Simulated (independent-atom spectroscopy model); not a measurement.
Simulated microprobe data: single-scattering Monte Carlo (8000 tracks, Dirac elastic cross sections, Joy-Luo stopping), k-ratios against notional pure-element standards, absorption on the way out, no fluorescence or Coster-Kronig feeding. H to Be give no line.

Q: At 25 keV and take-off angle 40° a compound of density 4.673 g/cm³ gives the k-ratios Pr Lα 0.507, Ge Lα 0.0494, S Kα 0.188. It holds only these elements. What is its simplest formula?

A: The composition follows by iterating the matrix correction: Pr₆Ge₃S₁₄, with mass fractions Pr 55.9 %, Ge 14.4 %, S 29.7 %. The matrix corrections, mass fraction over k-ratio, are Pr 1.10, Ge 2.92, S 1.58; the escaping fractions of the generated X-rays are Pr 0.85, Ge 0.17, S 0.47.

Run: 1.4 s of CPU time on 1 thread of Intel(R) Xeon(R) Processor @ 2.60GHz (shared host), peak memory 0.87 GiB. The time includes the standards where they had not yet been cached.
